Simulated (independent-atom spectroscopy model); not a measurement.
## X-ray reflectivity of CdTe / InP

Model calculation of the specular X-ray reflectivity by Parratt recursion with Névot-Croce roughness and Henke factors; no beam divergence or background; θ is the grazing angle of incidence, not 2θ. Photon energy 6930.3 eV; layers from the top.

```tsv
layer	density (g/cm³)	thickness (nm)	roughness of its top (nm)
CdTe	5.5	27.7	0.33
InP	4.81	substrate	0.68
```

(θ (°), log₁₀ R): (0.090, -0.03), (0.130, -0.05), (0.170, -0.07), (0.210, -0.09), (0.250, -0.12), (0.290, -0.17), (0.330, -0.27), (0.370, -0.54), (0.410, -0.96), (0.450, -1.19), (0.490, -1.44), (0.530, -1.68), (0.570, -1.79), (0.610, -1.93), (0.650, -2.12), (0.690, -2.26), (0.730, -2.32), (0.770, -2.42), (0.810, -2.58), (0.850, -2.69), (0.890, -2.73), (0.930, -2.80), (0.970, -2.93), (1.010, -3.04), (1.050, -3.08), (1.090, -3.11), (1.130, -3.22), (1.170, -3.33), (1.210, -3.38), (1.250, -3.40), (1.290, -3.47), (1.330, -3.58), (1.370, -3.65), (1.410, -3.67), (1.450, -3.70), (1.490, -3.79), (1.530, -3.88), (1.570, -3.92), (1.610, -3.93), (1.650, -3.99), (1.690, -4.08), (1.730, -4.14), (1.770, -4.16), (1.810, -4.19), (1.850, -4.26), (1.890, -4.34), (1.930, -4.37), (1.970, -4.39), (2.010, -4.44), (2.050, -4.51)

The reflectivity stays below one half from 0.37° on. Away from its ends the grid shows no minima deeper than 0.02 in log₁₀ R, and log₁₀ R is -4.5 at 2.05°.
